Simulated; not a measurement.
Level: r2SCAN, no spin polarisation; 500 eV; 5×5×5 Γ-centred mesh; cold occupations (width 0.0208 eV); the program, fixed geometry.

Computed maps in the lattice plane spanned by b (left to right, 5.91 Å, 18 points from zero) and c (bottom to top, 5.91 Å, 18 points from zero), 60° apart, at height 0.250 along a. The fields are smooth PAW ones with compensation charges, not the true ones near nuclei.

Valence density. Digits on a logarithmic scale: 0 up to 0.03 e/Å³, each further digit a factor of 1.6, 9 from 1.3 e/Å³ up:
```
456542111235654444
568985310247997544
479999630147999854
469999852136999974
347999963124899995
324799964112589996
312467753111246775
211234442111123443
233322211111111122
246654200123432001
368997420145665311
369999842247998631
259999974247999952
247999995236999984
224899996324799995
312479986312479986
321245664311246765
333222332223334454
```

**Question.** The cell is K₂NaCrF₆. Which atoms lie within 0.2 Å of this plane, and where (fractions of b and c)?

**Answer.** K at (0.25, 0.25), F at (0.77, 0.23), F at (0.77, 0.77), F at (0.23, 0.77). The whole cell:
```yaml
crystal:
  lattice:
    - [0.00000, 4.17551, 4.17551]
    - [4.17551, 0.00000, 4.17551]
    - [4.17551, 4.17551, 0.00000]
  atoms:
    - { symbol: K, position: [0.25000, 0.25000, 0.25000] }
    - { symbol: K, position: [0.75000, 0.75000, 0.75000] }
    - { symbol: Na, position: [0.50000, 0.50000, 0.50000] }
    - { symbol: Cr, position: [0.00000, 0.00000, 0.00000] }
    - { symbol: F, position: [0.77000, 0.23000, 0.23000] }
    - { symbol: F, position: [0.23000, 0.77000, 0.23000] }
    - { symbol: F, position: [0.23000, 0.77000, 0.77000] }
    - { symbol: F, position: [0.77000, 0.23000, 0.77000] }
    - { symbol: F, position: [0.23000, 0.23000, 0.77000] }
    - { symbol: F, position: [0.77000, 0.77000, 0.23000] }
```

Origin: a known structure type with other elements, at an estimated volume, so it need not be a known compound. Caveats: no spin polarisation, so a magnetic state may lie lower.

Cost: the run behind this (10 atoms in its input) took 86 s on one thread (processor not recorded). The program was a development build.
